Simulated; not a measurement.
## YbAl2Ge2, relaxation

input.yaml:

```yaml
crystal:
  lattice:
    - [6.232451, 3.68394, 0.021749]
    - [-2.048263, 3.633328, -0.054366]
    - [0.06425, -0.068886, 6.680434]
  atoms:
    - { symbol: Yb, position: [0.004187, 0.007641, 0.998764] }
    - { symbol: Yb, position: [0.494715, 0.489057, 0.996679] }
    - { symbol: Ge, position: [0.169945, 0.509961, 0.742047] }
    - { symbol: Ge, position: [0.666778, 0.002814, 0.749317] }
    - { symbol: Ge, position: [0.3363, 0.002018, 0.255991] }
    - { symbol: Ge, position: [0.828975, 0.501474, 0.254339] }
    - { symbol: Al, position: [0.171676, 0.485714, 0.369854] }
    - { symbol: Al, position: [0.668621, 0.991442, 0.36151] }
    - { symbol: Al, position: [0.33817, 0.003009, 0.629015] }
    - { symbol: Al, position: [0.834759, 0.498566, 0.635565] }
kpoints:
  mp_grid: { grid: [3, 4, 3], shift: [0.0, 0.0, 0.5] }
magnetization:
  spin_polarized: true
scf:
  occupations: { method: fermi_dirac }
  lower_state_search: "off"
hamiltonian:
  pseudopotentials: { kind: paw }
  xc: r2scan
basis:
  ecutwfc: 500
  fft_grid_basis: typed
relax:
  max_steps: 80
  cell: { p_target: 0.0 }
  f_tol: 0.03
output:
  forces: true
  stress: true
  eigenvalues: true
  populations: true
  elf: true
  write_potential: true
  volumetric_format: npy
  dos:
    e_range: [-12, 8]
    de: 0.05
    projected: { site_lists: { Al: [Al], Ge: [Ge], Yb: [Yb] } }
  bader: false
checkpoint:
  read: saved_state
```

The command:

```bash
dft run input.yaml --threads 2 --pin off --max-ram 4096MiB --backend cpu --events-out ev --progress --plain --runs-dir out
```

Origin of the cell: a strained cell with displaced atoms, so it need not be a known compound.

The smearing width isn't typed, so it takes its default of 0.1 eV.

The saved state is a converged single point of the same cell.

Steps («new basis» is an SCF on plane waves selected anew at the same cell):

```json
{"step": "1", "ΔF (meV/atom)": "0.0", "max force component (eV/Å)": "0.669", "P (GPa)": "2.69", "volume (Å³)": "201.65", "SCF iterations": "12", "step was": "accepted"}
{"step": "2", "ΔF (meV/atom)": "-21.3", "max force component (eV/Å)": "0.327", "P (GPa)": "-0.22", "volume (Å³)": "209.97", "SCF iterations": "19", "step was": "accepted"}
{"step": "3", "ΔF (meV/atom)": "-25.4", "max force component (eV/Å)": "0.029", "P (GPa)": "-0.02", "volume (Å³)": "208.04", "SCF iterations": "13", "step was": "accepted"}
{"step": "4", "ΔF (meV/atom)": "-25.5", "max force component (eV/Å)": "0.033", "P (GPa)": "0.01", "volume (Å³)": "208.12", "SCF iterations": "13", "step was": "accepted"}
{"step": "5", "ΔF (meV/atom)": "-25.6", "max force component (eV/Å)": "0.003", "P (GPa)": "0.00", "volume (Å³)": "208.12", "SCF iterations": "11", "step was": "accepted"}
{"step": "6", "ΔF (meV/atom)": "-25.7", "max force component (eV/Å)": "0.003", "P (GPa)": "0.00", "volume (Å³)": "208.12", "SCF iterations": "11", "step was": "new basis"}
```

Before:

Space group P1 (No. 1); the run's cell has a = 7.240 Å, b = 4.171 Å, c = 6.681 Å, α = 91.53°, β = 89.65°, γ = 88.83°. Shortest distances: Al–Ge 2.42 Å, Ge–Yb 2.84 Å, Al–Al 2.94 Å, Al–Yb 3.36 Å.

After:

Space group C2/m (No. 12); the run's cell has a = 7.131 Å, b = 4.262 Å, c = 6.848 Å, α = 90.00°, β = 89.68°, γ = 89.98°. Shortest distances: Al–Ge 2.53 Å, Ge–Yb 2.97 Å, Al–Al 3.03 Å, Al–Yb 3.42 Å.

```xyz
10
Lattice="6.1747 3.5677 0.0200 -2.1310 3.6905 0.0015 0.0174 0.0074 6.8483" Properties=species:S:1:pos:R:3 pbc="T T T"
Yb    0.0281    0.0095    6.8436
Yb    2.0495    3.6385    6.8544
Ge   -0.0182    2.4447    5.0944
Ge    4.1347    2.3833    5.1037
Ge    2.0783    1.1957    1.7552
Ge    4.1002    4.8248    1.7659
Al    0.0148    2.4638    2.5053
Al    2.0364    6.0929    2.5158
Al    2.0457    1.1765    4.3446
Al    4.0674    4.8055    4.3554
```

```yaml
Free_energy_lowered_by: 25.7 meV/atom
Volume_change: 3.21 %
Final_pressure: 0.00 GPa
Relaxation_steps_listed: 6
Gap_on_the_mesh: none (metal)
```

Caveats: f shells without a U or exact exchange are poorly placed; no spin-orbit coupling, though heavy elements are present; spin is on but no moment was typed; the k mesh is coarse if the cell is a metal.

It ran for 7.3 min on 2 threads of Arm Neoverse V1, on a shared host, peak memory 1.1 GiB, from a saved density.
